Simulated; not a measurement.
**Question.** LaOF in space group R-3m (No. 166; La on 6c, O on 6c, F on 6c) is relaxed with DFT-r²SCAN with PAW potentials. What lattice parameters of the conventional cell result?

**Answer.** a = 4.049 Å, c = 20.223 Å.

**Question.** Give the free coordinates with the occupied sites.

**Answer.** In one choice of origin and axes:

```csv
atom,site,symmetry,x,y,z
La,6c,3m,0.0000,0.0000,0.2582
O,6c,3m,0.0000,0.0000,0.3772
F,6c,3m,0.0000,0.0000,0.1294
```

**Question.** Is it a metal or does it have a gap at this level?

**Answer.** A gap of 4.67 eV.

The first step of the workflow began from a Materials Project structure, measured or hypothetical; the Crystallography Open Database files this formula in space group No. 166, but the cells were not matched. Whether it is the stable phase at ambient conditions was not checked. Symmetry was held in the r²SCAN relaxation; its stability against distortions is not shown here. Scalar-relativistic: spin–orbit coupling is off unless named, which matters more the heavier the elements.

Potentials: the earlier of the program's two PAW sets.
